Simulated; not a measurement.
Here is the system:

CoP:
```cif
data_Co4P4
_chemical_formula_sum 'Co4 P4'
_space_group_name_H-M_alt 'Pnma'
_space_group_IT_number 62
_space_group_name_Hall '-P 2ac 2n'
_cell_length_a 5.00321
_cell_length_b 3.23229
_cell_length_c 5.46818
_cell_angle_alpha 90.000
_cell_angle_beta 90.000
_cell_angle_gamma 90.000
loop_
_space_group_symop_operation_xyz
  'x, y, z'
  '-x, -y, -z'
  '-x+1/2, -y, z+1/2'
  'x+1/2, y, -z+1/2'
  'x+1/2, -y+1/2, -z+1/2'
  '-x+1/2, y+1/2, z+1/2'
  '-x, y+1/2, -z'
  'x, -y+1/2, z'
loop_
_atom_site_label
_atom_site_type_symbol
_atom_site_symmetry_multiplicity
_atom_site_Wyckoff_symbol
_atom_site_fract_x
_atom_site_fract_y
_atom_site_fract_z
_atom_site_occupancy
Co1 Co 4 c 0.00166 0.25000 0.80460 1
P1 P 4 c 0.19011 0.25000 0.41731 1
```

This is the PBEsol-relaxed structure.

**Question.** All from PBEsol in a plane-wave PAW code, unless another level is named. Predict the highest zone-centre frequency.

**Answer.** 446 cm^-1.

**Question.** Give the Young's modulus.

**Answer.** 304 GPa.

The first step of the workflow began from a Materials Project structure, measured or hypothetical; the Crystallography Open Database files this formula in space group No. 62, but the cells were not matched. Its standing as an ambient phase is unchecked. Symmetry was held in the PBEsol relaxation; whether a distortion lowers the energy is not shown. The run is not spin-polarised. As this level gives no gap, phonon frequencies hold no LO–TO term and depend on the k-mesh and smearing (Fermi–Dirac, 0.1 eV here). On the denser mesh and wider smearing of the elastic run this cell carries a stress of 0.5 GPa.

Potentials: the later of the program's two PAW sets.
